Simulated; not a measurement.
BeS (wurtzite, P6_3mc) under volume change, plane-wave PAW PBE, shape and atoms relaxed at each volume.

```tsv
V (Å³/atom)	E − E(relaxed) (meV/atom)	P (GPa)	gap on the k-mesh (eV)
13.205	39.5	10.44	3.33
13.641	16.7	6.44	3.47
14.076	4.0	2.99	3.60
14.511	0.0	0.00	3.71
14.947	?	?	?
15.382	13.7	-4.83	3.90
15.817	?	?	?
```

### Question
Fill in the missing entries.

### Answer

- 15.817, E − E(relaxed) (meV/atom): 29.6
- 15.817, P (GPa): -6.77
- 15.817, gap on the k-mesh (eV): 3.99
- 14.947, E − E(relaxed) (meV/atom): 3.6
- 14.947, P (GPa): -2.59
- 14.947, gap on the k-mesh (eV): 3.80

### Question
What does a third-order Birch–Murnaghan fit give for V₀, B₀ and B′?

### Answer
V₀ = 14.51 Å³/atom, B₀ = 92.6 GPa, B′ = 3.8.

### Question
How does the gap respond to pressure near equilibrium?

### Answer
dE_g/d ln V ≈ 3.6 eV, so dE_g/dP = −(dE_g/d ln V)/B₀ ≈ -39 meV/GPa (for the gap sampled on this mesh).

The start of the workflow was typed in or built on a structure type; neither database checked (COD, Materials Project) lists it. COD files the formula under space group No. 216, so this cell is another polymorph or a model. Its standing as an ambient phase is unchecked. The cell was relaxed with PBE under the symmetry of its start; its stability against distortions is not shown here.

Potentials: the earlier of the program's two PAW sets.
